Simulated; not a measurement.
In plane-wave PAW PBE, CoPtO$_{2}$ in the trigonal phase (R-3m; Co on 3b, Pt on 3a, O on 6c) relaxes to a = 2.854 Å, c = 17.902 Å. Co has 6 nearest neighbours from 1.91 Å (octahedral); Pt has 2 nearest neighbours from 2.01 Å (linear); O has 4 nearest neighbours from 1.91 Å (tetrahedral). Its formation energy from the elements is -0.82 eV/atom, with no fitted shifts.

Electronic character: metallic (no gap).

Symmetry was held in the PBE relaxation. No spin polarisation was allowed. No Hubbard U is applied. Without spin polarisation and U, an open-shell compound can come out a false metal. The references are the lowest solids computed at this level, not always the standard phases (solids in place of the gases). Scalar-relativistic: spin–orbit coupling is off unless named, which matters more the heavier the elements.

Potentials: the earlier of the program's two PAW sets.
